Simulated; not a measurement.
BeS:
Space group F-43m (No. 216); a = b = c = 4.8380 Å, α = β = γ = 90.00°

```csv
atom,site,symmetry,x,y,z
Be,4b,-43m,0.5000,0.5000,0.5000
S,4d,-43m,0.7500,0.7500,0.7500
```
(The calculation used a cell of 2 atoms; values per cell refer to that cell.)

Relaxed with PBEsol.

**Question.** Decompose the optical modes at the zone centre into irreducible representations, and say which are infrared and Raman allowed.

**Answer.** Point group -43m: Γ_opt = T2. Infrared: T2. Raman: T2.

**Question.** Assign frequencies (DFPT, PBEsol in a plane-wave PAW code; without the LO–TO term).

**Answer.** T2 577 cm⁻¹.

Symmetry was held in the PBEsol relaxation; phonons on a q-mesh show no instability. The volume moved by 26 % from the start of the relaxation.

Potentials: the later of the program's two PAW sets.
